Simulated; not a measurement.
## How far is this Hf₆F from the hull?

Computed with an electronic-structure code, DFT PBE, scalar-relativistic, plane waves, PAW. All cells share a 420 eV cutoff and Γ-centred k meshes spaced about 0.3 Å⁻¹ or finer (0.25 for metals, 2π included). No spin polarisation.

Energies over the elements count from the elements' standard structures at the same level (F₂ as a molecule), with no fitted energy shifts.

Temperature and zero-point effects are left out. These runs have no spin–orbit coupling, which can matter for Hf. A magnetic state wasn't ruled out in cells without spin, among them Hf6F P-31m.

The competitors are the elements and 1 reference phase of this chemical system (from databases or known types: HfF4), relaxed at the same level; other known phases may be missing.

The candidate was reached from: a cell proposed by chemical analogy.

```cif
data_structure
_symmetry_space_group_name_H-M 'P-31m'
_symmetry_Int_Tables_number 162
_cell_length_a 5.6205
_cell_length_b 5.6205
_cell_length_c 5.1802
_cell_angle_alpha 90.000
_cell_angle_beta 90.000
_cell_angle_gamma 120.000
_cell_volume 141.72
loop_
_atom_site_label
_atom_site_type_symbol
_atom_site_symmetry_multiplicity
_atom_site_Wyckoff_symbol
_atom_site_fract_x
_atom_site_fract_y
_atom_site_fract_z
_atom_site_occupancy
Hf1 Hf 6 k 0.34391 0.34391 0.73677 1
F1 F 1 a 0.00000 0.00000 0.00000 1
```

Problem. Where does it stand against these competitors?

Solution. Not stable. Its formation energy is -0.497 eV/atom. The lowest competing mixture at this composition is this:

```json
{"phase": "Hf", "space group": "-", "source": "element", "share of atoms": "0.8214", "ΔE_f (eV/atom)": "-0.0012"}
{"phase": "HfF4", "space group": "C2/c (No. 15)", "source": "Materials Project", "share of atoms": "0.1786", "ΔE_f (eV/atom)": "-3.710"}
```

The lowest database cell of Hf (-0.0012) lies slightly below the reference, hence the non-zero entry.

The mixture lies at -0.664 eV/atom, and the candidate lies 167 meV/atom above it. It is metastable at best. Phonons aren't part of this comparison.
